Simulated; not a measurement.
The relaxed structure here is a generated cell of VPt2: the first start was made by a random draw of sites in a space group, and the end was not matched to a known phase here, so it may be hypothetical.

The end point of a relaxation of VPt2. Space group P6₄22 (No. 181). These are PBEsol (plane waves to 420 eV, PAW, scalar-relativistic) values and carry that method's errors.

```cif
data_Pt6V3
_chemical_formula_sum 'Pt6 V3'
_space_group_name_H-M_alt 'P6422'
_space_group_IT_number 181
_space_group_name_Hall 'P 64 2 (0 0 2)'
_cell_length_a 8.18447
_cell_length_b 8.18447
_cell_length_c 2.66217
_cell_angle_alpha 90.000
_cell_angle_beta 90.000
_cell_angle_gamma 120.000
loop_
_atom_site_label
_atom_site_type_symbol
_atom_site_symmetry_multiplicity
_atom_site_Wyckoff_symbol
_atom_site_fract_x
_atom_site_fract_y
_atom_site_fract_z
_atom_site_occupancy
Pt1 Pt 6 i 0.17782 0.35564 0.00000 1
V1 V 3 c 0.50000 0.00000 0.00000 1
```

* **Volume per atom**: 17.16 Å³
* **Band gap**: no gap (metallic)
* **Magnetic moment**: zero (the starting moments vanished)
* **Shortest distances**: Pt–V 2.45 Å; Pt–Pt 2.66 Å; V–V 2.66 Å
* **k-mesh**: 7×7×17

Band energies at high-symmetry points (eV from the Fermi level; labels of this space group; no spin-orbit coupling), from −5 eV up to 1.7 eV:

```json
[
 {"point": "Γ", "energies": "-4.96 -4.96 -4.68 -4.68 -4.54 -3.74 -3.74 -3.51 -3.33 -2.89 -2.56 -2.56 -2.38 -2.38 -2.26 -2.26 -2.21 -1.95 -1.90 -1.90 -1.79 -1.79 -1.53 -0.94 -0.94 -0.77 -0.56 -0.48 -0.48 -0.17 -0.01 -0.01 1.04 1.08 1.08 1.26 1.26 1.43 1.51 1.51"},
 {"point": "M", "energies": "-4.92 -4.78 -4.56 -4.53 -4.52 -4.00 -3.84 -3.82 -3.51 -3.10 -2.94 -2.87 -2.71 -2.66 -2.57 -2.50 -2.07 -2.03 -1.97 -1.84 -1.62 -1.50 -1.49 -1.46 -1.01 -0.91 -0.81 -0.46 -0.38 -0.23 -0.21 -0.02 0.07 0.12 0.56 1.30 1.33 1.34 1.42 1.49 1.51 1.56"},
 {"point": "K", "energies": "-4.64 -4.64 -4.38 -4.38 -4.15 -3.99 -3.99 -3.06 -3.06 -3.04 -2.79 -2.79 -2.58 -2.37 -2.33 -2.04 -2.04 -1.87 -1.87 -1.70 -1.60 -1.57 -1.57 -1.04 -1.04 -0.89 -0.57 -0.29 -0.24 -0.24 -0.13 -0.13 0.15 0.74 0.74 1.29 1.42 1.42 1.46"},
 {"point": "A", "energies": "-4.91 -4.91 -4.81 -4.77 -4.30 -4.30 -3.90 -3.89 -3.89 -3.56 -3.23 -3.23 -2.84 -2.82 -2.82 -2.26 -2.26 -2.07 -2.07 -1.99 -1.77 -0.75 -0.75 -0.67 -0.67 -0.17 0.55 0.69 0.69 1.03 1.19 1.23 1.23 1.26 1.57"},
 {"point": "L", "energies": "-4.80 -4.80 -4.57 -4.31 -4.05 -3.93 -3.83 -3.51 -3.41 -3.12 -2.97 -2.96 -2.93 -2.60 -2.55 -2.29 -2.13 -1.80 -1.72 -1.68 -1.37 -1.22 -0.71 -0.17 -0.04 0.53 0.54 0.68 0.72 0.73 1.02 1.16 1.21 1.50 1.59"},
 {"point": "H", "energies": "-4.79 -4.65 -4.65 -4.44 -4.44 -3.68 -3.60 -3.60 -3.27 -3.07 -2.98 -2.98 -2.81 -2.81 -2.55 -1.97 -1.97 -1.96 -1.96 -1.62 -1.31 -1.03 -0.83 -0.52 -0.52 0.57 0.58 0.58 0.90 0.90 1.05 1.45 1.45 1.61 1.61"}
]
```

No spin polarisation in the result: the starting moments vanished.

The run could not lower the symmetry of its start; a shaken copy of this end point relaxes with PBEsol to Cm (No. 8), 0.25 eV/atom lower.
